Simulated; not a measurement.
A relaxed database cell of KNaSO₄: P-3m1 (No. 164), hP14; a = b = 5.5827 Å, c = 7.1497 Å, α = β = 90.00°, γ = 120.00°; K 2d (0.667, 0.333, 0.337); Na 1b (0.000, 0.000, 0.500); Na 1a (0.000, 0.000, 0.000); S 2d (0.333, 0.667, 0.217); O 6i (0.189, 0.378, 0.291); O 2d (0.333, 0.667, 0.014). Level of theory: r2SCAN (plane waves to 500 eV, PAW, scalar-relativistic). Element references, the lowest calculated here: K (C2/m, a slight distortion of the ambient bcc form), Na (P6₃/mmc, not the ambient form), S (Fddd), O (C2/m, ferromagnetic, forced by one molecule a cell; α-O2 is antiferromagnetic); gases are represented by their molecular solids.

**Question.** What formation energy of this P-3m1 form of KNaSO4 from the elements does r2SCAN give?

**Answer.** -1.96 eV/atom.

A lower structure of this composition may exist.

Static energies, no anion corrections, no zero-point energy. Values are rounded to 0.01 eV/atom. Not shown to be the ambient phase of their composition (a lower form may be missing, and a cell relaxed within its start's symmetry can be a saddle point): KNaSO4 (P-3m1). The compounds carry no spin polarisation.
